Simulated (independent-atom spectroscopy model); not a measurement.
## Angle-resolved photoemission from 4.9 nm CaF₂ on GaN

Calculated: angle-resolved photoelectron peak ratio of a uniform film on a substrate, with effective attenuation lengths from TPP-2M inelastic mean free paths (nominal band gaps) corrected for elastic scattering by the single-scattering albedo, Dirac-Hartree-Slater cross sections, magic-angle geometry in the dipole approximation. Angles are from the surface normal. Film CaF₂ (2.8 g/cm³) on GaN (6.15 g/cm³), photon energy 1486.7 eV, peaks F 1s (film) and Ga 2p3/2 (substrate).

Attenuation lengths: 2.20 nm for the film peak in the film, 1.16 nm for the substrate peak in the film and 0.707 nm in the substrate.

The ratio is R = R∞·[1 − exp(−d/(L_f cos θ))]/exp(−d/(L_s cos θ)), with L_f and L_s the first two lengths and R∞ = 0.6320 the ratio of the bulk signals, which holds the third.

```
emission angle (°)  film/substrate ratio
                 0                  38.0
                10                  40.7
                20                  50.6
                30                  75.5
                40                   146
                45                   233
```
